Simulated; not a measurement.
An input:

Input:
```yaml
crystal:
  lattice:
    - [2.5180076405, 0.0, 0.0]
    - [-1.2590038202, 2.1806585836, 0.0]
    - [0.0, 0.0, 8.3047126774]
  atoms:
    - { symbol: C, position: [0.0, 0.0, 0.5929709422] }
    - { symbol: C, position: [0.0, 0.0, 0.4070290578] }
    - { symbol: C, position: [0.0, 0.0, 0.0929709422] }
    - { symbol: C, position: [0.0, 0.0, 0.9070290578] }
    - { symbol: C, position: [0.3333333333, 0.6666666667, 0.3444742249] }
    - { symbol: C, position: [0.6666666667, 0.3333333333, 0.6555257751] }
    - { symbol: C, position: [0.6666666667, 0.3333333333, 0.8444742249] }
    - { symbol: C, position: [0.3333333333, 0.6666666667, 0.1555257751] }
kpoints:
  mp_grid: { grid: [13, 13, 4] }
basis: { xc_grid: 2 }
hamiltonian:
  xc: pbe
  pseudopotentials: { kind: paw }
scf:
  occupations: { method: gaussian, width: 0.01 }
relax:
  f_tol: 0.01
  max_steps: 60
  cell: { stress_tol: 0.03 }
output: { eigenvalues: true }
```

Problem. How many symmetry operations and irreducible k-points will the run report?

Solution. 24 operations, 63 of 676 k-points.

Problem. With a cutoff of 420 eV, how many plane waves at Γ?

Solution. 909.

It took very roughly 13 core-seconds on shared server cores.

Space group P6_3/mmc. The first step of the workflow began from a Materials Project structure, measured or hypothetical. Its sites differ from those of the usual phase in this space group: another stacking or structure type. Symmetry was held in the PBE relaxation; whether a distortion lowers the energy is not shown.

Potentials: the later of the program's two PAW sets.

The program is a plane-wave DFT code.
